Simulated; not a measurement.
PbS:
```yaml
crystal:
  lattice:
    - [2.09678, -6.11508, 0.00000]
    - [2.09678, 6.11508, 0.00000]
    - [0.00000, 0.00000, 4.29559]
  atoms:
    - { symbol: Pb, position: [0.86688, 0.13312, 0.75000] }
    - { symbol: Pb, position: [0.13312, 0.86688, 0.25000] }
    - { symbol: S, position: [0.64553, 0.35447, 0.75000] }
    - { symbol: S, position: [0.35447, 0.64553, 0.25000] }
```

Relaxed with PBE. Special points in fractions of this cell's reciprocal vectors: Γ (0.000, 0.000, 0.000); Y (-0.500, 0.500, 0.000); C0 (-0.279, 0.721, 0.000); Σ0 (0.279, 0.279, 0.000); Z (0.000, 0.000, 0.500); A0 (0.279, 0.279, 0.500); E0 (-0.279, 0.721, 0.500); T (-0.500, 0.500, 0.500); S (0.000, 0.500, 0.000); R (0.000, 0.500, 0.500).

Task: List the band energies nearest the valence-band maximum at these points for DFT-PBE with PAW potentials.

Result: In eV from the valence-band maximum; about four levels below and three above (degenerate sets whole), none deeper than 8.9 eV; points with the same levels are listed once.

```json
[
 {"k": "Γ", "below": "-2.38 -1.64 -1.48 -0.51", "above": "4.55 4.70 4.85"},
 {"k": "Y", "below": "-2.05 -1.81 -1.34 -0.53", "above": "1.16 4.49 4.82"},
 {"k": "C0", "below": "-1.35 -1.21 -0.65 -0.25", "above": "1.64 1.74 2.16"},
 {"k": "Z", "below": "-1.13 -1.13 -0.16 -0.16", "above": "1.77 1.77 2.75 2.75"},
 {"k": "A0", "below": "-2.75 -2.75 -1.48 -1.48", "above": "3.19 3.19 5.62 5.62"},
 {"k": "T", "below": "-1.21 -1.21 -0.46 -0.46", "above": "1.58 1.58 3.10 3.10"},
 {"k": "S", "below": "-1.32 -1.17 -0.38 -0.37", "above": "1.70 1.85 2.28"},
 {"k": "R", "below": "-3.03 -3.03 -1.47 -1.47", "above": "3.38 3.38 5.19 5.19"}
]
```

Space group Cmcm. The first step of the workflow began from a Materials Project structure, measured or hypothetical; the Crystallography Open Database copy checked does not list it. It is not the phase usual at ambient conditions (space group No. 225). The cell was relaxed with PBE under the symmetry of its start; whether a distortion lowers the energy is not shown. A crystal of weakly bound layers computed without a dispersion correction: the cell and the soft elastic constants depend strongly on that. Scalar-relativistic: spin–orbit coupling is off unless named, which matters more the heavier the elements.

Potentials: the later of the program's two PAW sets.
